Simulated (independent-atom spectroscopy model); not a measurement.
Calculated for a thin film: kinematic factor at the mean atomic weight, Rutherford cross section in the laboratory frame with L'Ecuyer screening, area = atoms × cross section. Energy loss, isotope splitting and nuclear resonances are left out, resolution is ideal, and atoms about as light as the ion give no peak. Conditions: 3 MeV ⁷Li ions, scattering angle 160°.

Question: Which composition gives this spectrum?

```csv
energy (keV),relative intensity
1265,60.4
1484,43.9
1752,32.9
2460,100.0
```

In this model the signal per atom, relative to the largest, is 0.0754 for the peak at 1265, 0.110 for the peak at 1484, 0.165 for the peak at 1752, 1.00 for the peak at 2460.

A. K₄BaV₂S₈
B. K₂Ba₃VS₉
C. K₂BaV₄S₉
D. K₂Ba₂VS₇

Answer: A. Assignments: 1265 S, 1484 K, 1752 V, 2460 Ba. Intensity over signal per atom gives S 60.4/0.0754 ≈ 800, K 43.9/0.110 ≈ 400, V 32.9/0.165 ≈ 200, Ba 100.0/1.00 ≈ 100, in the ratio 8 : 4 : 2 : 1.
